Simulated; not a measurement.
In the unnamed program at the LDA level (PAW), Cs in the fcc (Cu type) structure (Fm-3m) relaxes to a = 7.294 Å. Cs has 12 nearest neighbours from 5.16 Å (cuboctahedral).

Electronic character: metallic (no gap).

The workflow started from a Materials Project entry (that database holds measured and hypothetical structures alike); the Crystallography Open Database files this formula in space group No. 225, but the cells were not matched. It is not the phase usual at ambient conditions (space group No. 229). The LDA relaxation kept the symmetry of its start; whether a distortion lowers the energy is not shown. Spin–orbit coupling is left out wherever it is not named.

Potentials: the later of the program's two PAW sets.
